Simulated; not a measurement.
AlN:
```xyz
2
Lattice="0.0000 2.0226 2.0226 2.0226 0.0000 2.0226 2.0226 2.0226 0.0000" Properties=species:S:1:pos:R:3 pbc="T T T"
N      0.0000     0.0000     0.0000
Al     2.0226     2.0226     2.0226
```

Relaxed with PBEsol.

Question: Decompose the optical modes at the zone centre into irreducible representations, and say which are infrared and Raman allowed.

Answer: Point group m-3m: Γ_opt = T1u. Infrared: T1u. Raman: none.

Question: Assign frequencies (DFPT, PBEsol in a plane-wave PAW code; without the LO–TO term).

Answer: T1u 463 cm⁻¹.

Space group Fm-3m (rock salt). This is a known high-pressure phase of the composition, computed here at zero pressure and temperature. Symmetry was held in the PBEsol relaxation; phonons on a q-mesh show no instability.

Potentials: the later of the program's two PAW sets.
